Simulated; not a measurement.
SiSe2:
Space group Ibam (No. 72); a = 5.9873 Å, b = 9.7458 Å, c = 5.8477 Å, α = β = γ = 90.00°

```csv
atom,site,symmetry,x,y,z
Se,8j,..m,0.2134,0.1229,0.0000
Si,4a,222,0.0000,0.0000,0.2500
```
(The calculation used a cell of 6 atoms; values per cell refer to that cell.)

Relaxed with r²SCAN+D4.

Give the optical modes at the zone centre with their infrared activity from DFPT, plane-wave PAW r²SCAN+D4.

Transverse frequencies, without the LO–TO term; a row sums one degenerate level.

```csv
ω (cm⁻¹),degeneracy,IR ((D/Å)²/amu),activity,symmetry
49,1,0.00,IR-inactive,B1g
83,1,0.00,IR-inactive,Ag
107,1,0.04,IR,B3u
115,1,0.00,IR-inactive,B3g
116,1,0.02,IR,B2u
120,1,0.00,IR-inactive,B2g
203,1,0.00,IR-inactive,B1g
207,1,0.00,IR-inactive,Au
245,1,0.00,IR-inactive,Ag
342,1,0.00,IR-inactive,B2g
351,1,0.00,IR-inactive,B3g
378,1,35.31,IR,B1u
453,1,3.67,IR,B2u
464,1,3.35,IR,B3u
507,1,0.00,IR-inactive,B1g
```

How high does the top mode go among those that the LO–TO term moves?

476 cm⁻¹ for q along x, 464 cm⁻¹ for q along y, 466 cm⁻¹ for q along z.

Symmetry was held in the r²SCAN+D4 relaxation; of distortions, only those at the zone centre were tested.

Potentials: the later of the program's two PAW sets.
